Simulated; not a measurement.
A starting guess for HgSe:

```xyz
2
Lattice="0.0000 3.1274 3.1274 3.1274 0.0000 3.1274 3.1274 3.1274 0.0000" Properties=species:S:1:pos:R:3 pbc="T T T"
Se     4.6911     4.6911     4.6911
Hg     0.0000     0.0000     0.0000
```

Question: What pressure does the unnamed program at the PBEsol level (PAW) find here?

Answer: -2.6 GPa.

Question: Cell and atoms are relaxed under the start's symmetry. What changes?

Answer: The volume shrinks by 5.7 % and the energy changes by -15 meV/atom; space group F-43m. Structure at the end of this first relaxation, on a coarse k-mesh:
```xyz
2
Lattice="0.0000 3.0670 3.0670 3.0670 0.0000 3.0670 3.0670 3.0670 0.0000" Properties=species:S:1:pos:R:3 pbc="T T T"
Se     4.6005     4.6005     4.6005
Hg     0.0000     0.0000     0.0000
```

The cell was relaxed with PBEsol under the symmetry of its start. Spin–orbit coupling is left out wherever it is not named.

Potentials: the later of the program's two PAW sets.
